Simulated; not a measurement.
Relaxed hypothetical Au (diamond):

```
Au
1.0
    0.00000     6.16172     6.16172
    3.08086     0.00000     3.08086
    3.08086     3.08086     0.00000
Au
4
Direct
  0.37500   0.75000   0.75000
  0.87500   0.75000   0.75000
  0.25000   0.50000   0.50000
  0.75000   0.50000   0.50000
```

The atoms are displaced by Q × the pattern below (from a DFPT mode at L = (0.5, 0.0, 0.0), largest move 1; Q in Å), at fixed cell. It is one choice among 2 degenerate patterns. (q is in reciprocal vectors of the primitive cell; the cell shown is doubled to hold the pattern.)

| atom | x | y | z |
|---|---|---|---|
| Au1 | 0.285 | -0.520 | 0.805 |
| Au2 | -0.285 | 0.520 | -0.805 |
| Au3 | 0.285 | -0.520 | 0.805 |
| Au4 | -0.285 | 0.520 | -0.805 |

Calculation: PBE (plane waves to 420 eV, PAW, scalar-relativistic). k mesh 13×13×13 (Γ-centred), Fermi-Dirac smearing 0.05 eV. The energy includes the smearing's −TS. With partly filled bands, energies and forces of such displacements shift with the k mesh and the smearing. Au was placed on the diamond prototype; in this space group it isn't among the measured cells at hand, so it is a hypothetical phase, unless it forms under other conditions; the measured ambient cells at hand have space group No. 225. Au was relaxed with its symmetry unable to fall. Spin-orbit coupling is left out, though Au is heavy. The zero of ΔE is the undisplaced structure. The last digit holds for this mesh only.

```json
[
 {"Q (Å)": "-0.660", "ΔE (meV/cell)": "4.7"},
 {"Q (Å)": "-0.550", "ΔE (meV/cell)": "withheld"},
 {"Q (Å)": "-0.440", "ΔE (meV/cell)": "-56.8"},
 {"Q (Å)": "-0.330", "ΔE (meV/cell)": "-51.3"},
 {"Q (Å)": "-0.220", "ΔE (meV/cell)": "-30.5"},
 {"Q (Å)": "-0.110", "ΔE (meV/cell)": "-9.0"},
 {"Q (Å)": "0.000", "ΔE (meV/cell)": "0.0"},
 {"Q (Å)": "0.110", "ΔE (meV/cell)": "-9.0"},
 {"Q (Å)": "0.220", "ΔE (meV/cell)": "-30.5"},
 {"Q (Å)": "0.330", "ΔE (meV/cell)": "-51.3"},
 {"Q (Å)": "0.440", "ΔE (meV/cell)": "-56.8"},
 {"Q (Å)": "0.550", "ΔE (meV/cell)": "withheld"},
 {"Q (Å)": "0.660", "ΔE (meV/cell)": "4.7"}
]
```

Q: Fit an even polynomial form (powers 2, 4, 6) to the given rows and predict ΔE at Q = -0.550.

A: Least squares on the 11 given rows: ΔE = (-761.9)·Q² + (2941)·Q⁴ + (-2680)·Q⁶, in meV/cell with Q in Å; root-mean-square residual 0.17 meV/cell. At -0.550 the fit gives -35.5 meV/cell; the calculation gives -38.0 meV/cell, so the interpolation is off by 2.5 (+6.6 %). The quadratic term alone would give -230.5 meV/cell: it is negative, as the undisplaced cell is unstable along this move.

(For displaced atoms, the force is minus the slope of the energy, and its curvature is a force constant, which sets phonon frequencies.)
